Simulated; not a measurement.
Monolayer Hf2CO2 (M2XT2 MXene (fcc sites)-type, P-3m1 in the vacuum cell, 5 atoms) under equal strain ε along x and y, atoms relaxed, PBE (plane waves, PAW). Strained cells keep size and symmetry, so buckling is not allowed; words on stability below refer to the unstrained layer.

| ε (%) | tension xx (N/m) | gap on the k-mesh (eV) |
|---|---|---|
| -4 | -16.36 | 0.59 |
| -2 | ? | ? |
| 0 | 0.00 | 0.99 |
| 2 | 6.57 | 1.13 |
| 4 | 12.19 | 1.25 |

Problem. Fit the shown tensions and predict the withheld one.

Solution. A parabola gives σ = -0.02 + 356.7ε + (-1293)ε² N/m, whose slope estimates C11 + C12. At ε = -0.02 that is -7.67 N/m. The run itself gave -7.61 N/m.

Problem. Do the same for the gap, with a straight line.

Solution. E_g = 0.95 + (8.34)ε eV gives 0.78 eV. The run gave 0.81 eV.

The layer was typed in or built on a layer type; whether it exists free-standing was not checked. The PBE relaxation kept the symmetry of its start; its stability against distortions is not shown here. No spin polarisation was allowed. Scalar-relativistic: spin–orbit coupling is off unless named, which matters more the heavier the elements.

Potentials: the later of the program's two PAW sets.
